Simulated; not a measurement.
Input and command of a plane-wave DFT calculation:

```yaml
crystal:
  lattice:
    - [3.8601906154, 0.0, 0.0]
    - [0.0, 3.8601906154, 0.0]
    - [0.0, 0.0, 24.4591339217]
  atoms:
    - { symbol: In, position: [0.5, 0.5, 0.3475184374] }
    - { symbol: P, position: [0.0, 0.0, 0.3475184374] }
    - { symbol: In, position: [0.0, 0.0, 0.4595515666] }
    - { symbol: P, position: [0.5, 0.5, 0.4573190961] }
    - { symbol: In, position: [0.5, 0.5, 0.5659305434] }
    - { symbol: P, position: [0.0, 0.0, 0.5722086553] }
    - { symbol: Ag, position: [0.1666666667, 0.1666666667, 0.6686961274] }
basis:
  ecutwfc: 420
kpoints:
  mp_grid: { grid: [8, 8, 1] }
hamiltonian:
  xc: pbesol
scf:
  occupations: { method: gaussian, width: 0.1 }
output:
  forces: true
  eigenvalues: true
  write_density: true
  write_potential: true
  elf: true
  volumetric_format: npy
relax:
  adjacent_minimum: "off"
  f_tol: 0.02
  max_steps: 25
  constraints: [{ sites: [0, 1, 2, 3, 4, 5] }, { site: 6, fix: xy }]
efield:
  axis: 3
  dipole_correction: true
  ramp_width: 0.04
```

```bash
dft run input.yaml --threads 2 --pin off --max-ram 5120MiB --backend cpu --events-out ev --progress --plain --runs-dir out
```

Processor: Intel(R) Xeon(R) Platinum 8488C (Sapphire Rapids), 2 threads, on a host shared with other jobs.

Q: Estimate time, memory and problem size.

A: About 63 s on 2 threads of Intel(R) Xeon(R) Platinum 8488C (Sapphire Rapids) (shared host), peak memory 0.8 GiB. It solves 44 bands at 21 k points (the mesh reduced by symmetry) with about 7177 plane waves, in 30 SCF iterations over 5 ionic steps.
